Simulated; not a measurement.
Re (dhcp (α-La type)), relaxed with PBE+D3(BJ) (plane waves, PAW): a = b = 2.7576 Å, c = 8.8992 Å, α = β = 90.00°, γ = 120.00°.

### Question
The same phase is relaxed and computed with r²SCAN+D4 in the same code. What is the cell now?

### Answer
a = b = 2.7544 Å, c = 8.8949 Å, α = β = 90.00°, γ = 120.00°.

Not the usual ambient phase: Re, dhcp (α-La type). All cells were relaxed under the symmetry of their starts (and spin orders); stability against distortions was not tested throughout. Rows with no word on spin ran without spin polarisation. Scalar-relativistic: spin–orbit coupling is off unless named, which matters more the heavier the elements.

Potentials: the later of the program's two PAW sets.

The program is a plane-wave DFT code.
